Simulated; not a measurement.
The relaxed structure here is a generated cell of As: the first start was made by placing the elements on the sites of a structure type, and the end was not matched to a known phase here, so it may be hypothetical. Known forms of As include space group No. 166.

One stationary structure of As. All values below come from PBEsol (plane waves to 420 eV, PAW, scalar-relativistic).

```xyz
2
Lattice="-1.9156 1.9156 2.7623 1.9156 -1.9156 2.7623 1.9156 1.9156 -2.7623" Properties=species:S:1:pos:R:3 pbc="T T T"
As     0.0000     0.0000     1.5354
As     0.0000     0.0000     3.9892
```

Find the space group and the Wyckoff positions (tolerance 0.01 Å).

Space group I4/mmm (No. 139); a = 3.831 Å, b = 3.831 Å, c = 5.525 Å, α = 90.00°, β = 90.00°, γ = 90.00°

| atom | site | symmetry | x | y | z |
|---|---|---|---|---|---|
| As | 4e | 4mm | 0.0000 | 0.0000 | 0.2779 |

Give the shortest distances between elements (the closest pairs, up to four, under 3.6 Å).

As–As 2.45 Å.

The volume per atom comes out as 20.27 Å³ and the band gap is no gap (metallic). The density of states at the Fermi level is about 0.14 states/eV/atom (0.05 eV Fermi–Dirac broadening, 17×17×17 k-mesh).

No spin polarisation in the result.

The run could not lose the symmetry of its start, so the end can be a saddle point.

It was reached from a disturbed copy of a Pm-3m (No. 221) cell (AFLOW prototype A_cP1_221_a (A_h)), against which it lies -0.05 eV/atom.
